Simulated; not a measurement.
SiN₂ in space group Pa-3 (No. 205; Si on 4a, N on 8c) at seven volumes, PBE (plane waves, PAW), shape and atoms relaxed at each. One row is withheld.

```tsv
V (Å³/atom)	P (GPa)
6.775	36.89
6.998	22.62
7.222	?
7.445	0.00
7.668	-8.89
7.892	-16.45
8.115	-22.88
```

Fit the shown pressures and predict the withheld one.

P = (3/2)B₀(x^(7/2) − x^(5/2))[1 + (3/4)(B′ − 4)(x − 1)] with x = (V₀/V)^(2/3). Least squares on the six rows gives V₀ = 7.445 Å³/atom, B₀ = 320 GPa, B′ = 4.30. At V = 7.222, x = 1.0205 and P = 10.39 GPa. The run itself gave 10.42 GPa.

The start of the workflow was typed in or built on a structure type; neither database checked (COD, Materials Project) lists it. Whether it is the stable phase at ambient conditions was not checked. Symmetry was held in the PBE relaxation; whether a distortion lowers the energy is not shown.

Potentials: the earlier of the program's two PAW sets.
